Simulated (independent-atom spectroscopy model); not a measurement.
Calculated for a thin film: kinematic factor at the mean atomic weight, Rutherford cross section in the laboratory frame with L'Ecuyer screening, area = atoms × cross section. Energy loss, isotope splitting and nuclear resonances are left out, resolution is ideal, and atoms about as light as the ion give no peak. Conditions: 2.3 MeV ⁴He ions, scattering angle 170°.

**Question.** Which composition gives this spectrum?

| energy (keV) | relative intensity |
| --- | --- |
| 169 | 0.88 |
| 834 | 18.3 |
| 984 | 4.0 |
| 1721 | 100.0 |

In this model the signal per atom, relative to the largest, is 0.00657 for the peak at 169, 0.0913 for the peak at 834, 0.120 for the peak at 984, 1.00 for the peak at 1721.

A. Li₂Mn₄O₅F₃
B. Li₄Mn₃O₆F
C. Li₂Mn₂OF₆
D. Li₃MnOF₄

**Answer.** B. Assignments: 169 Li, 834 O, 984 F, 1721 Mn. Intensity over signal per atom gives Li 0.88/0.00657 ≈ 130, O 18.3/0.0913 ≈ 200, F 4.0/0.120 ≈ 33, Mn 100.0/1.00 ≈ 100, in the ratio 4 : 6 : 1 : 3.
